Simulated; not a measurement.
With plane-wave PAW r²SCAN, AlIr in the orthorhombic phase (Cmcm; Al on 4c, Ir on 4c) relaxes to a = 2.828 Å, b = 9.542 Å, c = 4.141 Å. Against the elements it lies at -0.70 eV/atom, with no fitted shifts.

Electronic character: metallic (no gap).

An equation-of-state fit gives a bulk modulus of 221 GPa. Bader charges are Al +2.16, Ir -2.16 e.

The start of the workflow was typed in or built on a structure type; neither database checked (COD, Materials Project) lists it. Whether it is the stable phase at ambient conditions was not checked. Symmetry was held in the r²SCAN relaxation; whether a distortion lowers the energy is not shown. No spin polarisation was allowed. Axis ratios of metals converge slowly with the k-mesh, so a and c are less sure than the volume. The references are the lowest solids computed at this level, not always the standard phases. Spin–orbit coupling is left out wherever it is not named.

Potentials: the earlier of the program's two PAW sets. The files were generated under PBE; for other functionals the program regenerates the frozen cores, and for LDA and PBEsol the local potential too.
